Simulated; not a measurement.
Consider the following.

BeTe (zinc blende, space group No. 216), a = b = c = 5.6636 Å, α = β = γ = 90.00°; the cell used has 2 atoms.

This is the PBE-relaxed structure.

### Question
All from the unnamed program at the PBE level (PAW), unless another level is named. Predict the band gap.

### Answer
2.03 eV (indirect).

### Question
What about the formation energy from the elements (no fitted shifts)?

### Answer
-0.36 eV/atom.

### Question
Predict the hole effective mass, band 1 of 3 at the edge.

### Answer
0.35 along [100], 2.6 along [110], 0.84 along [111] (mₑ).

### Question
Give the hole effective mass with spin–orbit coupling, band 1 of 2 at the edge.

### Answer
0.32 along [100], 0.62 along [110], 0.77 along [111] (mₑ).

### Question
Next, the weight of the valence-edge state by species (Voronoi cells)?

### Answer
Te 72 %, Be 28 %.

### Question
Predict the valence-band maximum.

### Answer
at Γ.

Space group F-43m (zinc blende). The cell was relaxed with PBE under the symmetry of its start; of distortions, only those at the zone centre were tested. The volume moved by 30 % from the start of the relaxation. The references are the lowest solids computed at this level, not always the standard phases. Spin–orbit coupling is left out wherever it is not named.

Potentials: the later of the program's two PAW sets.
